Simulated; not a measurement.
## Structure search for Sr₂Al

Level of theory: DFT PBE, scalar-relativistic, plane waves, PAW. All cells share a 420 eV cutoff and Γ-centred k meshes spaced at most about 0.3 Å⁻¹ (about 0.25 or finer for metals, 2π included). No spin polarisation.

The zero of energy is the elements' standard structures at the same level; no fitted shifts are applied.

All energies are static (0 K, no zero-point motion). The comparison covers the computed candidates alone. For metals, differences of a few meV/atom aren't resolved.

Invented guesses were relaxed alike, and ends that match in structure were merged. ΔE counts from the first row. Coordination counts all near atoms (those within 1.25 times the shortest distance at each site; a plus sign parts nearer from farther groups). The ends were matched against large subsets of the Crystallography Open Database and the Materials Project, so a missing match doesn't prove that a structure is unreported.

```csv
#,reached from,type and space group,atoms,Å³/atom,coordination,ΔE (meV/atom),gap on mesh (eV),in databases
1,Rb2S type (Fm-3m),"fluorite, Fm-3m (No. 225)",3,42.3,"Sr 4+6, Al 8",0,0.00,no match
2,Ho2C type (R-3m),"cadmium chloride, R-3m (No. 166)",3,41.5,"Sr 3+6, Al 6+6",55,0.00,no match
3,MnO2 type (P-3m1),"cadmium iodide, P-3m1 (No. 164)",3,41.7,"Sr 3+6, Al 6+6",60,0.00,no match
4,"MgGa2 type (P6_3/mmc), changed on relaxing",P6/mmm (No. 191),3,32.5,"Sr 11, Al 14",114,0.00,no match
5,random cell,"cuprite, Pn-3m (No. 224)",6,58.7,"Sr 2, Al 4",514,0.00,no match
6,LaMg2 type (Fd-3m),"cubic Laves (C15), Fd-3m (No. 227)",6,40.6,"Sr 6+6, Al 16",596,0.00,no match
```

The lowest: Space group Fm-3m (No. 225), cubic, a = 7.980 Å. Sr has 4 Al at 3.46 Å and 6 Sr at 3.99 Å; Al has 8 Sr at 3.46 Å. Its energy over the elements is +0.03 eV/atom. The separate elements lie lower, so it is unstable against them. An observed structure of this formula, if there is one, may be missing.

```
CELL_PARAMETERS angstrom
0.00000 3.98998 3.98998
3.98998 0.00000 3.98998
3.98998 3.98998 0.00000
ATOMIC_POSITIONS crystal
Sr 0.25000 0.25000 0.25000
Sr 0.75000 0.75000 0.75000
Al 0.00000 0.00000 0.00000
```

The second: Space group R-3m (No. 166), trigonal, a = 4.129 Å, c = 25.321 Å. Sr has 3 Al at 3.35 Å and 6 Sr at 4.13 Å; around Al lie 6 Sr at 3.35 Å and 6 Al at 4.13 Å. Counting all near atoms, the first has Sr 4+6, Al 8 and the second has Sr 3+6, Al 6+6. Cells relaxed within their symmetry can be saddle points.

```xyz
3
Lattice="2.0647 1.1920 8.4403 -2.0647 1.1920 8.4403 0.0000 -2.3841 8.4403" Properties=species:S:1:pos:R:3 pbc="T T T"
Sr    0.0000    0.0000   19.2351
Sr    0.0000    0.0000    6.0859
Al    0.0000    0.0000    0.0000
```

Some candidate types were left out of the draw beforehand, so a known form may be missing.
